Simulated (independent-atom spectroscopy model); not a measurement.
**X-ray reflectivity of ZrO₂ / SiC**

Calculated: specular X-ray reflectivity by Parratt recursion with Névot-Croce roughness and Henke factors; no beam divergence or background; θ is the grazing angle of incidence, not 2θ. Photon energy 8047.8 eV; layers from the top.

```tsv
layer	density (g/cm³)	thickness (nm)	roughness of its top (nm)
ZrO₂	5.3	53.8	0.21
SiC	3.21	substrate	0.73
```

```tsv
θ (°)	log₁₀ R
0.07	-0.01
0.09	-0.01
0.11	-0.01
0.13	-0.02
0.15	-0.02
0.17	-0.02
0.19	-0.03
0.21	-0.03
0.23	-0.04
0.25	-0.05
0.27	-0.06
0.29	-0.08
0.31	-0.15
0.33	-0.54
0.35	-0.79
0.37	-0.92
0.39	-1.12
0.41	-1.40
0.43	-1.25
0.45	-1.67
0.47	-1.67
0.49	-1.56
0.51	-1.94
0.53	-2.01
0.55	-1.82
0.57	-2.06
0.59	-2.36
0.61	-2.10
0.63	-2.14
0.65	-2.51
0.67	-2.47
0.69	-2.29
0.71	-2.48
0.73	-2.79
0.75	-2.59
0.77	-2.52
0.79	-2.78
0.81	-2.95
0.83	-2.73
0.85	-2.73
0.87	-3.02
0.89	-3.08
0.91	-2.88
0.93	-2.94
0.95	-3.22
0.97	-3.20
0.99	-3.03
1.01	-3.13
1.03	-3.39
1.05	-3.32
1.07	-3.18
1.09	-3.29
1.11	-3.53
1.13	-3.44
1.15	-3.33
1.17	-3.45
1.19	-3.65
1.21	-3.56
1.23	-3.46
1.25	-3.58
```

The reflectivity stays below one half from 0.33° on. Away from its ends the grid shows 12 minima deeper than 0.02 in log₁₀ R, and log₁₀ R is -3.6 at 1.25°.
